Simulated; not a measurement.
SiC3 in space group P-4m2 (No. 115; C on 1a, C on 2g, Si on 1c) under volume change, PBEsol (plane waves, PAW), shape and atoms relaxed at each volume.

```json
[
 {"V (Å³/atom)": "7.221", "E − E(relaxed) (meV/atom)": "67.2", "P (GPa)": "32.53"},
 {"V (Å³/atom)": "7.459", "E − E(relaxed) (meV/atom)": "28.3", "P (GPa)": "20.06"},
 {"V (Å³/atom)": "7.697", "E − E(relaxed) (meV/atom)": "6.7", "P (GPa)": "9.29"},
 {"V (Å³/atom)": "7.935", "E − E(relaxed) (meV/atom)": "0.0", "P (GPa)": "-0.01"},
 {"V (Å³/atom)": "8.173", "E − E(relaxed) (meV/atom)": "6.1", "P (GPa)": "-8.04"},
 {"V (Å³/atom)": "8.411", "E − E(relaxed) (meV/atom)": "23.4", "P (GPa)": "-14.98"},
 {"V (Å³/atom)": "8.649", "E − E(relaxed) (meV/atom)": "50.2", "P (GPa)": "-20.96"}
]
```

Problem. What does a third-order Birch–Murnaghan fit give for V₀, B₀ and B′?

Solution. V₀ = 7.94 Å³/atom, B₀ = 287 GPa, B′ = 3.9.

The start of the workflow was typed in or built on a structure type; neither database checked (COD, Materials Project) lists it. Its standing as an ambient phase is unchecked. Symmetry was held in the PBEsol relaxation; whether a distortion lowers the energy is not shown. Its formation energy is positive at this level, so the cell may be metastable or incomplete.

Potentials: the earlier of the program's two PAW sets. The files were generated under PBE; for other functionals the program regenerates the frozen cores, and for LDA and PBEsol the local potential too.
